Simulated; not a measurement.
Relaxed Mg2Si (antifluorite type, space group Fm-3m):

```yaml
crystal:
  lattice:
    - [0.00000, 3.18242, 3.18242]
    - [3.18242, 0.00000, 3.18242]
    - [3.18242, 3.18242, 0.00000]
  atoms:
    - { symbol: Si, position: [0.00000, 0.00000, 0.00000] }
    - { symbol: Mg, position: [0.25000, 0.25000, 0.25000] }
    - { symbol: Mg, position: [0.75000, 0.75000, 0.75000] }
```

In this cell atom 1 (Si, nearest neighbour Mg at 2.756 Å; its periodic images, 4.5 Å or more away, move with it) is moved by s along Cartesian [110], unit vector (0.707, 0.707, 0.000); all other atoms and the cell stay fixed.

Method: PBE (plane waves to 420 eV, PAW, scalar-relativistic). k mesh 7×7×7 (Γ-centred), Fermi-Dirac smearing 0.05 eV. E stands for the smeared free energy. Compression counts positive. F∥ is the force on the atom along that direction. Mg2Si was relaxed with its symmetry unable to fall. ΔE is measured from the undisplaced structure.

```json
[
 {"s (Å)": "-0.550", "ΔE (meV/cell)": "873", "P (GPa)": "5.83", "F∥ (eV/Å)": "3.646"},
 {"s (Å)": "-0.440", "ΔE (meV/cell)": "528", "P (GPa)": "3.69", "F∥ (eV/Å)": "2.654"},
 {"s (Å)": "-0.330", "ΔE (meV/cell)": "283", "P (GPa)": "2.05", "F∥ (eV/Å)": "1.826"},
 {"s (Å)": "-0.220", "ΔE (meV/cell)": "121", "P (GPa)": "0.90", "F∥ (eV/Å)": "1.136"},
 {"s (Å)": "-0.110", "ΔE (meV/cell)": "30", "P (GPa)": "0.21", "F∥ (eV/Å)": "0.543"},
 {"s (Å)": "0.000", "ΔE (meV/cell)": "0", "P (GPa)": "-0.01", "F∥ (eV/Å)": "0.000"},
 {"s (Å)": "0.110", "ΔE (meV/cell)": "30", "P (GPa)": "0.21", "F∥ (eV/Å)": "-0.543"},
 {"s (Å)": "0.220", "ΔE (meV/cell)": "121", "P (GPa)": "0.90", "F∥ (eV/Å)": "-1.136"},
 {"s (Å)": "0.330", "ΔE (meV/cell)": "283", "P (GPa)": "2.05", "F∥ (eV/Å)": "-1.826"},
 {"s (Å)": "0.440", "ΔE (meV/cell)": "528", "P (GPa)": "3.69", "F∥ (eV/Å)": "-2.654"},
 {"s (Å)": "0.550", "ΔE (meV/cell)": "873", "P (GPa)": "5.83", "F∥ (eV/Å)": "-3.646"}
]
```

Derived quantities:

| Property | Result |
|---|---|
| Energy at s = 0.550 Å | 873 meV/cell |
| Force along the line at s = -0.550 Å | 3.65 eV/Å |
| Symmetry of the curve | even: the same for both signs |
| Shape of the curve | a single well with its minimum at or next to zero displacement |
| Force constant k = d²E/ds² at s = 0 (finite differences) | 4.86 eV/Å² |
| Harmonic estimate at the end of the scan | ½ks² = 734 meV/cell against the computed 873 meV/cell, so the well is stiffer than harmonic there |

The 11 points together took very roughly 80 core-seconds.

(For displaced atoms, the force is minus the slope of the energy, and its curvature is a force constant, which sets phonon frequencies.)
